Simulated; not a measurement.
Data:

SiC:
```
SiC
1.0
    0.00000     2.01667     2.01667
    2.01667     0.00000     2.01667
    2.01667     2.01667     0.00000
Si C
1 1
Direct
  0.00000   0.00000   0.00000
  0.50000   0.50000   0.50000
```

This is the PBEsol-relaxed structure.

**Question.** All from the unnamed program at the PBEsol level (PAW), unless another level is named. Predict the electronic character.

**Answer.** metallic (no gap).

**Question.** What about the formation energy from the elements (no fitted shifts)?

**Answer.** 0.39 eV/atom.

**Question.** Predict the density of states at the Fermi level.

**Answer.** 0.18 states/eV per atom (mean over ±0.08 eV).

Space group Fm-3m (rock salt). This is a known high-pressure phase of the composition, computed here at zero pressure and temperature. The PBEsol relaxation kept the symmetry of its start; of distortions, only those at the zone centre were tested. Its formation energy is positive at this level, so the cell may be metastable or incomplete. The references are the lowest solids computed at this level, not always the standard phases.

Potentials: the earlier of the program's two PAW sets. The files were generated under PBE; for other functionals the program regenerates the frozen cores, and for LDA and PBEsol the local potential too.
